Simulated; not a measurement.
A trial cell of Ta3Ru, before relaxation:

```xyz
4
Lattice="4.4816 0.0000 0.0000 0.0000 4.4816 0.0000 0.0000 0.0000 3.1690" Properties=species:S:1:pos:R:3 pbc="T T T"
Ta    0.0000    0.0000    0.0000
Ta    2.2408    0.0000    1.5845
Ta    0.0000    2.2408    1.5845
Ru    2.2408    2.2408    0.0000
```

Level of theory: DFT PBE, scalar-relativistic, plane waves, PAW. Cutoff 420 eV, Gaussian smearing, Γ-centred meshes. Cell and atoms relax first on a coarse mesh and then on a finer one. In between, the cell is made exact in the group found at 0.06 Å. In metals the finer mesh still leaves noise of several meV/atom or more. The steps can't lower the symmetry of their start. No spin polarisation in the relaxation; trial moments died out in a coarse test.

A guess keeps its type if space group and coordination stay and the shape of the cell changes little (axis ratios within about 15 %, angles within 6°); the volume may change.

Problem. Does it keep its structure type, or change into something else?

Solution. It keeps its type. The symmetry stays P4/mmm (No. 123). The volume per atom grows by 6.5 %, from 15.9 to 16.9 Å³. The shortest distance goes from 2.74 Å (Ta–Ru and Ta–Ta) to 2.80 Å (Ta–Ru and Ta–Ta). The ratio c/a of the conventional cell changes by a factor of 1.00. Counting neighbours within 15 % of an atom's shortest distance, the start has Ru 8, Ta 8 and the end Ru 8, Ta 8.

Energies over the elements count from the elements' standard structures at the same level, with no fitted energy shifts.

Problem. At what energy does it end?

Solution. −0.25 eV/atom.

The last run used a 10×10×14 mesh (in the run's order of axes) for its 4-atom cell and Gaussian smearing of 0.10 eV. Spin–orbit coupling, which can matter for Ta, is left out. A structure relaxed within its symmetry needn't be a true minimum. Another cell of Ta3Ru relaxed alike, in P4/mmm, lies 27 meV/atom lower, so this cell isn't the stable form at this level.

Wall time of the runs with 4 atoms in the input, where recorded: PBE single point (2 runs), 6.2 to 18 s each; PBE cell relaxation (3 runs), 27 to 61 s each. They ran on one thread of Intel Xeon at 2.7 GHz. Launch command: `dft run input.yaml --threads 1 --pin off --max-ram 2560MiB --backend cpu --events-out ev --progress --plain --runs-dir out`. Each time covers all that its run computed. The hosts were shared with other jobs. The program was a development build.
